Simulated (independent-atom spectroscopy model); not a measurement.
**X-ray reflectivity of Hf / V / Si**

Calculated: specular X-ray reflectivity by Parratt recursion with Névot-Croce roughness and Henke factors; no beam divergence or background; θ is the grazing angle of incidence, not 2θ. Photon energy 10000 eV; layers from the top.

| layer | density (g/cm³) | thickness (nm) | roughness of its top (nm) |
| --- | --- | --- | --- |
| Hf | 11.62 | 7.66 | 0.31 |
| V | 5.35 | 3.43 | 0.87 |
| Si | 2.33 | substrate | 0.46 |

(θ (°), log₁₀ R): (0.100, -0.04), (0.150, -0.07), (0.200, -0.12), (0.250, -0.19), (0.300, -0.32), (0.350, -0.54), (0.400, -0.91), (0.450, -1.37), (0.500, -1.74), (0.550, -1.96), (0.600, -2.18), (0.650, -2.43), (0.700, -2.54), (0.750, -2.49), (0.800, -2.48), (0.850, -2.58), (0.900, -2.82), (0.950, -3.20), (1.000, -3.57), (1.050, -3.46), (1.100, -3.28), (1.150, -3.25), (1.200, -3.37), (1.250, -3.60), (1.300, -3.88), (1.350, -3.99), (1.400, -3.91), (1.450, -3.88), (1.500, -3.96), (1.550, -4.13), (1.600, -4.34), (1.650, -4.42), (1.700, -4.37), (1.750, -4.34), (1.800, -4.39), (1.850, -4.55), (1.900, -4.75), (1.950, -4.87), (2.000, -4.85), (2.050, -4.81)

The reflectivity stays below one half from 0.3° on. Away from its ends the grid shows 5 minima deeper than 0.02 in log₁₀ R, and log₁₀ R is -4.8 at 2.05°.
